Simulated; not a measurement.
Input file for the program:

Input:
```yaml
crystal:
  lattice:
    - [2.0267365715, 1.1701369051, 6.6448062915]
    - [-2.0267365715, 1.1701369051, 6.6448062915]
    - [0.0, -2.3402738103, 6.6448062915]
  atoms:
    - { symbol: In, position: [0.4994879906, 0.4994879906, 0.4994879906] }
    - { symbol: Ga, position: [0.999783866, 0.999783866, 0.999783866] }
    - { symbol: P, position: [0.8805018493, 0.8805018493, 0.8805018493] }
    - { symbol: P, position: [0.3702422939, 0.3702422939, 0.3702422939] }
kpoints:
  mp_grid: { grid: [6, 6, 6] }
hamiltonian:
  xc: hse06
  pseudopotentials: { kind: paw }
scf:
  n_extra_bands: 6
  occupations: { method: fixed }
output:
  eigenvalues: true
  eigenstates:
    e_range: [-9.0, 8.8]
    kpoints:
      - [0.0, 0.0, 0.0]  # VBM
      - [0.0, 0.0, 0.0]  # CBM
      - [0.0, 0.0, 0.0]  # GAMMA
      - [0.5, 0.5, 0.5]  # T
      - [0.5, 0.0, 0.0]  # L
      - [0.5, 0.0, 0.5]  # F
      - [0.3436701651, -0.3436701651, 0.0]  # S_0
      - [0.6563298349, 0.0, 0.3436701651]  # S_2
      - [0.5, -0.1873403302, 0.1873403302]  # H_0
      - [0.8126596698, 0.1873403302, 0.5]  # H_2
```

Output (shortened):

```
basis.fft_grid_basis auto: the FFT boxes are laid along the combinations [[1, 0, -1], [0, 1, -1], [0, 0, 1]] of the cell's own vectors, 4.053, 4.053 and 7.045 …
Pseudopotential: In, paw, valence charge 13
Pseudopotential: Ga, paw, valence charge 13
Pseudopotential: P, paw, valence charge 5
Functional definition: HSE06
davidson cushion auto → on  (no smearing: the cushion is to keep the highest requested band from converging to the state above it …
Crystal: 4 atoms, lattice volume = 94.551 Å³
Basis set: ecut = 420 eV, 1853 PW (Γ), FFT grids on a1−a3, a2−a3, a3
Bands: 24, of which v1, the nominal top of the filled ones, is band 18 counted from 1 (17 counted from 0)
Symmetry: 6 space group operations
Space group: R3m (ITA 160), of the structure as read, at distance tolerance 4.6e-5 Å
k-points: 32 of 216 (time reversal used)
SCF iter   1: F=—  HF=-10893.407557 eV  |F-HF|=—  |Δ(HF+E_count)|=         —  Δρ=1.86e-3  dr2=8.13e-3  ethr=1.77e-3  ⟨swp⟩=8.2  Hψ=3736  notcnv=0
preconditioner: auto → none
SCF iter   2: F=—  HF=-10893.406813 eV  |F-HF|=—  |Δ(HF+E_count)|=   7.44e-4  Δρ=7.73e-4  dr2=1.48e-3  ethr=2.26e-5  ⟨swp⟩=4.8  Hψ=2557  notcnv=0
SCF iter   3: F=—  HF=-10893.406560 eV  |F-HF|=—  |Δ(HF+E_count)|=   2.53e-4  Δρ=2.80e-4  dr2=1.54e-4  ethr=4.12e-6  ⟨swp⟩=4.0  Hψ=2022  notcnv=0
SCF iter   4: F=—  HF=-10893.406613 eV  |F-HF|=—  |Δ(HF+E_count)|=   5.31e-5  Δρ=1.39e-4  dr2=3.11e-5  ethr=4.27e-7  ⟨swp⟩=4.0  Hψ=2265  notcnv=0
SCF iter   5: F=-10893.406636 eV  HF=-10893.406634 eV  |F-HF|=2.01e-6  |Δ(HF+E_count)|=   2.15e-5  Δρ=5.50e-5  dr2=5.12e-6  ethr=8.64e-8  ⟨swp⟩=4.0  Hψ=2218  notcnv=0
SCF 1 stopped early in 5 iterations: F = -10893.406636 eV  dr2 = 5.12e-6
Crystal: 4 atoms, lattice volume = 94.551 Å³
Exchange kernel: α = 0.2500, screened, ω = 0.2079 Å⁻¹, Wigner–Seitz truncation, v(0) = 1046.8070 eV·Å³, q-mesh 6×6×6, nearest image of the exchange supercell L …
Frozen-core exchange: fock
SCF iter   1: F=—  HF=-10898.950723 eV  |F-HF|=—  |Δ(HF+E_count)|=         —  Δρ=9.46e-3  dr2=3.65e-2  ethr=1.42e-7  ⟨swp⟩=9.6  Hψ=5438  notcnv=0
preconditioner: auto → none
SCF iter   2: F=—  HF=-10898.935105 eV  |F-HF|=—  |Δ(HF+E_count)|=   1.56e-2  Δρ=2.21e-3  dr2=4.61e-3  ethr=1.42e-7  ⟨swp⟩=5.2  Hψ=3627  notcnv=0
SCF iter   3: F=—  HF=-10898.948035 eV  |F-HF|=—  |Δ(HF+E_count)|=   1.29e-2  Δρ=2.41e-3  dr2=2.44e-3  ethr=1.42e-7  ⟨swp⟩=5.8  Hψ=3621  notcnv=0
SCF iter   4: F=—  HF=-10898.947651 eV  |F-HF|=—  |Δ(HF+E_count)|=   3.84e-4  Δρ=7.68e-4  dr2=2.51e-4  ethr=1.42e-7  ⟨swp⟩=4.2  Hψ=2998  notcnv=0
SCF iter   5: F=—  HF=-10898.947955 eV  |F-HF|=—  |Δ(HF+E_count)|=   3.04e-4  Δρ=3.20e-4  dr2=1.70e-4  ethr=1.42e-7  ⟨swp⟩=4.7  Hψ=2977  notcnv=0
SCF iter   6: F=—  HF=-10898.947931 eV  |F-HF|=—  |Δ(HF+E_count)|=   2.48e-5  Δρ=1.23e-4  dr2=8.62e-5  ethr=1.42e-7  ⟨swp⟩=4.7  Hψ=2826  notcnv=0
iter 7 solved again at ethr=1.11e-8 eV; its pass at ethr=1.42e-7 eV (dr2=3.99e-6 eV) is discarded
SCF iter   7: F=-10898.947906 eV  HF=-10898.947909 eV  |F-HF|=3.69e-6  |Δ(HF+E_count)|=   2.15e-5  Δρ=2.98e-5  dr2=6.25e-6  ethr=1.11e-8  ⟨swp⟩=3.0  Hψ=3696  notcnv=0
SCF 2 stopped early in 7 iterations: F = -10898.947906 eV  dr2 = 6.25e-6
hybrid outer 1: dexx = +1.519e-2 eV, tail = 3.87e-5 eV
Crystal: 4 atoms, lattice volume = 94.551 Å³
Exchange kernel: α = 0.2500, screened, ω = 0.2079 Å⁻¹, Wigner–Seitz truncation, v(0) = 1046.8070 eV·Å³, q-mesh 6×6×6, nearest image of the exchange supercell L …
Frozen-core exchange: fock
SCF iter   1: F=—  HF=-10898.947652 eV  |F-HF|=—  |Δ(HF+E_count)|=         —  Δρ=3.93e-5  dr2=2.15e-6  ethr=5.37e-7  ⟨swp⟩=3.1  Hψ=1863  notcnv=0
preconditioner: auto → none
SCF iter   2: F=—  HF=-10898.947652 eV  |F-HF|=—  |Δ(HF+E_count)|=   1.45e-7  Δρ=1.55e-5  dr2=3.15e-7  ethr=4.43e-9  ⟨swp⟩=4.6  Hψ=2779  notcnv=0
SCF iter   3: F=—  HF=-10898.947653 eV  |F-HF|=—  |Δ(HF+E_count)|=   9.72e-7  Δρ=9.92e-6  dr2=1.91e-7  ethr=4.44e-10  ⟨swp⟩=4.8  Hψ=2653  notcnv=0  defer=1
iter 4 solved again at ethr=8.13e-12 eV; its pass at ethr=4.44e-10 eV (dr2=2.93e-9 eV) is discarded
SCF iter   4: F=-10898.947653 eV  HF=-10898.947653 eV  |F-HF|=4.56e-9  |Δ(HF+E_count)|=   4.51e-8  Δρ=2.04e-6  dr2=7.11e-9  ethr=8.13e-12  ⟨swp⟩=4.0  Hψ=4568  notcnv=0
SCF 3 converged in 4 iterations: F = -10898.947653 eV  dr2 = 7.11e-9
hybrid outer 2: dexx = +1.033e-6 eV, tail = 3.71e-8 eV, Δε = 2.27e-3 eV (about 7.89e-5 eV left of the loop's levels)
the search or the solves at the SCF's close seem to have found levels that the self-consistency loop had missed (the run counts 1) …
NSCF: frozen V_eff on 10 k-points
hybrid SCF converged: 2 outer / 11 inner (+5 warm-up), last move |dexx| = 1.03e-6 eV, tail = 3.71e-8 eV
Stability not checked (fock_operator)
Free energy (F): -10898.947653 eV
Frozen-core exchange: fock
Harris-Foulkes:  -10898.947653 eV  (|F-HF|=4.56e-9)
Internal energy: -10898.947653 eV  (E = F + TS)
E sigma→0 (E₀):  -10898.947653 eV
Fermi energy:    6.227197 eV
--- Per-component energies (eV) ---
  E_band       = -191.079722
  E_kinetic    = 496.336965
  E_local      = -3670.077282  (includes V_loc(G=0)·N_el)
  E_nonlocal   = 861.239951
  E_hartree    = 1602.961662
  E_xc         = -325.319494
  E_vxc        = -222.791544  (∫ρ·V_xc dr)
  E_exx        = -96.470068  (= α·E_x^exact, valence–valence)
  E_paw        = -7276.780791  (= ΣΔE_a)
  E_vpaw       = -668.771608  (= ΣTr[D̂ρ^β])
  E_aug_tail   = -0.000080  (compensation charges beyond the density's cutoff)
  E_ewald      = -2491.310685
  E_core_change = 0.472171  (= ΣΔE_core)
  E_smearing   =  0.000000  (= −TS)
  E_closure    =  0.000000  (closes the sum)
  Σ components = -10898.947653   (vs F -10898.947653, Δ=0.00e0)
  [band-id]    e_kinetic+e_local+e_nonlocal+2·e_hartree+e_vxc+2·e_exx+e_vpaw+e_augmentation_tail = -191.080413   (vs E_band -191.079722, Δ=-6.91e-4)
--- Band table (eV; the first three rows and the last of 32) ---
  k-point 0: bands = ["-11.0999", "-11.0544", "-11.0544", "-10.9934", "-10.9934", "-9.7177", "-9.6656", "-9.6656", "-9.5126", "-9.5126", "-6.8154", "-4.8807", "-0.4106", "4.9680", "4.9680", "6.0384", "6.2272", "6.2272", "7.5491", "8.6194", "10.8742", …
  k-point 1: bands = ["-11.0973", "-11.0594", "-11.0491", "-10.9957", "-10.9925", "-9.7342", "-9.6616", "-9.6488", "-9.5218", "-9.5102", "-6.5016", "-4.6773", "-0.2266", "3.3725", "4.2908", "4.6452", "5.6291", "5.6778", "8.9653", "9.7233", "10.5276", …
  k-point 2: bands = ["-11.0963", "-11.0656", "-11.0395", "-11.0000", "-10.9898", "-9.7835", "-9.6371", "-9.6203", "-9.5371", "-9.4995", "-5.6459", "-4.2891", "-0.1617", "1.7451", "2.3512", "4.1406", "4.4467", "4.8437", "9.1128", "9.9536", "10.7868", …
  k-point 31: bands = ["-11.0995", "-11.0542", "-11.0542", "-10.9932", "-10.9932", "-9.7200", "-9.6660", "-9.6660", "-9.5127", "-9.5127", "-6.2270", "-5.8977", "2.0625", "2.4233", "5.2059", "5.2059", "5.8264", "5.8264", "8.1486", "9.3791", "11.3873", …
```

Cost: around 15 core-minutes (rough) on shared cores.

The points marked VBM and CBM come from a semilocal run.

The workflow started from a Materials Project entry (that database holds measured and hypothetical structures alike); the Crystallography Open Database copy checked does not list it. With In and Ga taken as one species the cell has the higher symmetry F-43m, so it may be an ordered model of a mixed-site phase. Whether it is the stable phase at ambient conditions was not checked. Symmetry was held in the PBE relaxation; of distortions, only those at the zone centre were tested. Spin–orbit coupling is left out wherever it is not named.

Potentials: the later of the program's two PAW sets.

The program is a plane-wave DFT code.
